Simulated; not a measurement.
## Al4GaRu2 and its competing phases

Computed with DFT PBE, scalar-relativistic, plane waves, PAW. All cells share a 420 eV cutoff and Γ-centred k meshes spaced about 0.3 Å⁻¹ or finer (0.25 for metals, 2π included). No spin polarisation.

Formation energies are uncorrected and refer to the elements' standard structures at the same level.

All energies are static (0 K, no zero-point motion).


The candidate was reached from: a cell proposed by chemical analogy.

```cif
data_structure
_symmetry_space_group_name_H-M 'P 1'
_symmetry_Int_Tables_number 1
_cell_length_a 5.0532
_cell_length_b 5.0532
_cell_length_c 4.3825
_cell_angle_alpha 92.034
_cell_angle_beta 92.034
_cell_angle_gamma 96.350
_cell_volume 111.06
loop_
_atom_site_label
_atom_site_type_symbol
_atom_site_fract_x
_atom_site_fract_y
_atom_site_fract_z
_atom_site_occupancy
Al1 Al 0.34466 0.97466 0.25608 1
Al2 Al 0.65534 0.02534 0.74392 1
Al3 Al 0.02534 0.65534 0.74392 1
Al4 Al 0.97466 0.34466 0.25608 1
Ga1 Ga 0.50000 0.50000 0.00000 1
Ru1 Ru 0.83734 0.83734 0.24234 1
Ru2 Ru 0.16266 0.16266 0.75766 1
```

The lowest competing mixture at this composition:

```
phase    space group             source  share of atoms  ΔE_f (eV/atom)
   Ga              -            element          0.1429         -0.0013
Al2Ru  Fddd (No. 70)  Materials Project          0.8571          -0.692
```

The lowest database cell of Ga (-0.0013) lies slightly below the reference, hence the non-zero entry.

Problem. What are the hull's energy here, the candidate's formation energy and its margin?

Solution. The hull lies at -0.593 eV/atom, the weighted sum of the last column. The candidate has -0.532 eV/atom, which is at least 61 meV/atom above it (62 meV/atom from unrounded values). The candidate matches no cell in the subsets of the Crystallography Open Database and the Materials Project at hand. Phonons aren't part of this comparison.
